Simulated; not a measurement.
Formation energies at 0 K from plane-wave PAW PBEsol, against the elements in the same set-up, with no fitted corrections:

```
phase                                   ΔH_f (eV/atom)
--------------------------------------  --------------
MoN2, R3m (Mo on 3a, N on 3a, N on 3a)           0.353
Mo2N, anti-anatase                              -0.405
```

### Question
Is MoN, P6_3mc (Mo on 6c, Mo on 2a, N on 6c, N on 2b) stable against these phases and the elements? Estimate its formation energy too.

### Answer
Its ΔH_f is -0.596 eV/atom. The lowest competing mixture is 0.75 Mo2N + 0.25 N (fractions of atoms) at -0.303 eV/atom, so it lies 293 meV/atom below it and is stable within this set. The full set behind this holds at least three quarters of the ordered compounds of these elements in the selection from the Crystallography Open Database that was checked; others could change the result.

Spin orders computed, not proven ground states: MoN2, R3m (Mo on 3a, N on 3a, N on 3a) ferromagnetic. Typed or built starts, not in the databases checked: MoN2, R3m (Mo on 3a, N on 3a, N on 3a). Standing as an ambient phase not checked: MoN, P6_3mc (Mo on 6c, Mo on 2a, N on 6c, N on 2b); Mo2N, anti-anatase. Weakly bound layers, chains or molecules computed without a dispersion correction, so cells and soft constants are ill determined: MoN2, R3m (Mo on 3a, N on 3a, N on 3a). All cells were relaxed under the symmetry of their starts (and spin orders); stability against distortions was not tested throughout. Rows with no word on spin ran without spin polarisation. Scalar-relativistic: spin–orbit coupling is off unless named, which matters more the heavier the elements.

Potentials: the earlier of the program's two PAW sets. The files were generated under PBE; for other functionals the program regenerates the frozen cores, and for LDA and PBEsol the local potential too.

Formation energies count from the lowest solids of the elements computed at the same level, not from gases.
